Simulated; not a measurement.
# Understanding RaSe in the rocksalt structure from first principles

Method: PBE, scalar-relativistic; no spin polarisation; PAW, 600 eV, Γ-centred 8×8×8 mesh, 0.05 eV Gaussian smearing. The datasets are the program's generated set soft_2.

The start was a prototype's sites filled with these elements, not a measured cell.

The relaxed structure (symmetry read at 0.01 Å). The structure is cubic, space group Fm-3m (No. 225). The conventional cell has a = 6.857 Å, b = 6.857 Å, c = 6.857 Å, α = 90.00°, β = 90.00°, γ = 90.00°. Ra (site symmetry m-3m) has 6 Se at 3.43 Å as nearest neighbours. Se (site symmetry m-3m) is surrounded by 6 Ra at 3.43 Å. (Shells end 15 % past the nearest neighbour.)

**Question.** Should it be a metal or an insulator?

**Answer.** Formal charges Ra²⁺, Se²⁻ balance and leave closed shells on every ion, so a band insulator is expected, and the gap is 2.25 eV.

**Question.** How ionic is it?

**Answer.** Bader charges against formal ones: Ra +1.42 (+2), Se −1.42 (−2). The cations give up 71 % of the formal charge; Bader charges stay under formal ones because the anions' density reaches into the cations' basins.

**Question.** How stiff is it, in energy terms?

**Answer.** B0·V0 = 33.2 GPa × 40.31 Å³ = 8.36 eV/atom sets the scale: near the minimum ΔE ≈ ½ B0 V0 x², with x = V/V0 − 1, and a pressure of 0.3 GPa squeezes the volume by about 1 %. At the ends of the curve: x = −5.5 % predicts 12.7 meV/atom and the run gives 14.1; x = +10.0 % predicts 41.6 meV/atom and the run gives 34.9. The lopsidedness is anharmonic: atoms resist being pushed together more than being pulled apart.

**Question.** Which Debye temperature follows from the elastic moduli?

**Answer.** K = 33 GPa and G = 19.0 GPa (Hill). With a density of 6.282 g/cm³ (mean mass 152.5 u, 40.30 Å³/atom), K = 33.3 and G = 18.99 GPa from the unrounded constants, v_l = √((K + 4G/3)/ρ) = 3050 m/s and v_t = √(G/ρ) = 1740 m/s. The mean [(1/v_l³ + 2/v_t³)/3]^(−1/3) is 1930 m/s, and θ_D = (ħ/k_B)(6π²/V)^(1/3) v_m ≈ 170 K, with V the volume an atom.

All results together:

| Property | Result |
| --- | --- |
| Volume | 40.30 Å³/atom |
| Band gap | 2.25 eV |
| Smallest direct gap | 2.33 eV |
| Bader charges | Ra 1.42; Se -1.42 e |
| Formation energy from the elements (0 K, uncorrected) | -1.93 eV/atom |
| Bulk modulus (Birch–Murnaghan) | 33 GPa |
| Pressure derivative B0′ | 4.6 |
| Shear modulus (Hill) | 19.0 GPa |
| Young's modulus | 48 GPa |
| Poisson's ratio | 0.26 |
| Elastically stable | yes |

Kohn–Sham gaps of semilocal functionals lie under measured ones, often by a third or more. Spin–orbit coupling, which matters for such heavy elements, is left out.

Wall-clock times with 2 atoms in the input, where recorded: PBE single point (8 runs), 11 to 45 s each; PBE elastic-constant run, 80 s. They ran on 2 threads (processor not recorded). Launch command: `dft run input.yaml --threads 2 --pin off --max-ram 2662MiB --backend cpu --events-out ev --progress --plain --runs-dir out`. This isn't a like-for-like benchmark. The program was a development build.
